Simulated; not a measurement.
ZrGe2P4:
```
CELL_PARAMETERS angstrom
      3.68538     0.00000     0.00000
     -1.84269     3.19163     0.00000
      0.00000     0.00000    46.00000
ATOMIC_POSITIONS crystal
  P  0.33333 0.66667 0.39557
  Ge 0.66667 0.33333 0.41743
  P  0.66667 0.33333 0.46710
  Zr 0.00000 0.00000 0.50000
  P  0.33333 0.66667 0.53290
  Ge 0.33333 0.66667 0.58257
  P  0.66667 0.33333 0.60443
```
The layer is periodic in x and y and isolated along z.

Relaxed with r²SCAN+D4.

**Question.** All from plane-wave PAW r²SCAN+D4, unless another level is named. Give the electronic character.

**Answer.** metallic.

**Question.** Give the gap with spin–orbit coupling.

**Answer.** none.

**Question.** Give the work function.

**Answer.** 5.12 eV.

Space group P-3m1 (MA2Z4 (octahedral core, outer Z over the far inner Z)-type). The layer was typed in or built on a layer type; whether it exists free-standing was not checked. The cell was relaxed with r²SCAN+D4 under the symmetry of its start; its stability against distortions is not shown here. No spin polarisation was allowed. Scalar-relativistic: spin–orbit coupling is off unless named, which matters more the heavier the elements.

Potentials: the later of the program's two PAW sets.
